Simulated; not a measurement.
**Question.** Zr (bcc (W type), Im-3m) is relaxed with LDA (plane waves, PAW). What lattice parameters of the conventional cell result?

**Answer.** a = 3.482 Å.

This is a known high-temperature phase of the composition, computed here at zero pressure and temperature. The cell was relaxed with LDA under the symmetry of its start. At this level the phase is dynamically unstable (imaginary phonons). The run is not spin-polarised.

Potentials: the earlier of the program's two PAW sets. The files were generated under PBE; for other functionals the program regenerates the frozen cores, and for LDA and PBEsol the local potential too.
